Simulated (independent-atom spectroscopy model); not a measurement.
**Microprobe k-ratios of Lu₂Cr₂C₃**

Material: Lu₂Cr₂C₃, density 9.175 g/cm³ (from a DFT-relaxed cell). k-ratios are calculated against notional pure-element standards by Monte Carlo with 8000 tracks; absorption is included, secondary fluorescence is not, and H to Be give no line. Absorption of lines under 1 keV comes from tables that are poor there, so their k-ratios are uncertain by tens of per cent; lines near an edge of the matrix are ill-defined too.

Input settings:

```yaml
task: "epma"
elements: ["Lu", "Cr", "C"]
counts: [2, 2, 3]
density: 9.175   # g/cm^3
beam_energy: 25.0   # keV
take_off_angle: 52.5   # deg
```

Beam 25 keV at normal incidence, take-off angle 52.5°.

| line | mass share (%) | k-ratio | k / mass fraction | escaping fraction | mean depth (nm) |
| --- | --- | --- | --- | --- | --- |
| Lu Lα | 71.4 | 0.652 | 0.91 | 0.93 | 360 |
| Cr Kα | 21.2 | 0.210 | 0.99 | 0.87 | 400 |
| C Kα | 7.4 | 0.0286 | 0.39 | 0.07 | 490 |

Run: 1.1 s of CPU time on 1 thread of Intel(R) Xeon(R) Processor @ 2.60GHz (shared host), peak memory 0.87 GiB. The time includes the standards where they had not yet been cached.
